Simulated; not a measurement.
Values for one crystal, relaxed and computed with PBE (plane waves, PAW); other levels are named.

| Property | Result |
|---|---|
| Volume per atom | 14.56 Å³ |
| Band gap | 2.05 eV (direct) |
| Hole effective mass | 1.9 along x, 1.3 along z (mₑ) |
| Conduction-band minimum | at Γ |
| Formation energy from the elements (no fitted shifts) | -1.73 eV/atom |
| Electron effective mass | 0.29, 0.32, 0.36 mₑ (principal values) |
| Valence-band maximum | at Γ |

### Question
Pick the material that matches.
(A) GaAs, zinc blende
(B) BaO, rock salt
(C) Ga2O3, Cc (Pearson symbol mS20)
(D) CaTiO3, R-3c (Ca on 6a, Ti on 6b, O on 18e)

### Answer
C, Ga2O3, Cc (Pearson symbol mS20)

The start of the workflow was typed in or built on a structure type; neither database checked (COD, Materials Project) lists it. It is not the phase usual at ambient conditions (space group No. 12, 167). The cell was relaxed with PBE under the symmetry of its start; its stability against distortions is not shown here. The volume moved by 16 % from the start of the relaxation. The references are the lowest solids computed at this level, not always the standard phases (solids in place of the gases). Spin–orbit coupling is left out wherever it is not named.

Potentials: the earlier of the program's two PAW sets.
